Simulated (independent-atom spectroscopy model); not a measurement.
**K₂Si₄O₉: microprobe k-ratios**

Material: K₂Si₄O₉, density 2.35 g/cm³ (from a DFT-relaxed cell). k-ratios are calculated against notional pure-element standards by Monte Carlo with 8000 tracks; absorption is included, secondary fluorescence is not, and H to Be give no line. Absorption of lines under 1 keV comes from tables that are poor there, so their k-ratios are uncertain by tens of per cent; lines near an edge of the matrix are ill-defined too.

Beam 25 keV at normal incidence, take-off angle 40°.

```tsv
line	mass share (%)	k-ratio	k / mass fraction	escaping fraction	mean depth (nm)
K Kα	23.4	0.192	0.82	0.79	1900
Si Kα	33.6	0.249	0.74	0.60	2000
O Kα	43.0	0.0800	0.19	0.07	2100
```

Run: 1.1 s of CPU time on 1 thread of Intel(R) Xeon(R) Processor @ 2.60GHz (shared host), peak memory 0.87 GiB. The time includes the standards where they had not yet been cached.
